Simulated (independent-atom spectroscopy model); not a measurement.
Calculated thin-foil intensities (RBEB ionisation, xraylib yields and rates) for an ideal detector. Only a fixed set of main lines is modelled (Kα, Kβ; from Sc Lℓ, Lη, Lα, Lβ1-4,6,15, Lγ1-3; from Gd Mα and Mβ, which are rough), and Siegbahn partners within 80 eV are merged at their weighted mean. Lines under 0.5 % are left out. Conditions: 200 keV beam, spectrum up to 20 keV.

Q: Which composition gives this spectrum?

```
energy (keV)  relative intensity
       0.811                 6.2
       0.831                 1.5
       0.929               100.0
       0.949                25.7
       1.022                 5.1
       1.254                38.5
       4.289                 3.7
       4.730                 1.2
       4.838                94.6
       5.263                41.9
       5.276                 6.4
       5.363                 9.7
       5.434                0.84
       5.613                15.3
       6.054                 6.9
       6.335                 3.8
       8.041                95.5
       8.905                12.8
```

In this model the signal per atom, relative to the largest, is 1.00 for the peak at 0.929, 0.770 for the peak at 1.254, 0.946 for the peak at 4.838.

A. CeMgCu₂
B. Ce₂MgCu₂
C. CeMg₂Cu₉
D. CeMgCu

A: B. Assignments: 0.811 Cu Lℓ, 0.831 Cu Lη, 0.929 Cu Lα1,2, 0.949 Cu Lβ1, 1.022 Cu Lβ3,4, 1.254 Mg Kα1,2, 4.289 Ce Lℓ, 4.730 Ce Lη, 4.838 Ce Lα1,2, 5.263 Ce Lβ1, 5.276 Ce Lβ4, 5.363 Ce Lβ3, 5.434 Ce Lβ6, 5.613 Ce Lβ2,15, 6.054 Ce Lγ1, 6.335 Ce Lγ2,3, 8.041 Cu Kα1,2, 8.905 Cu Kβ1,3. Intensity over signal per atom gives Cu 100.0/1.00 ≈ 100, Mg 38.5/0.770 ≈ 50, Ce 94.6/0.946 ≈ 100, in the ratio 2 : 1 : 2.
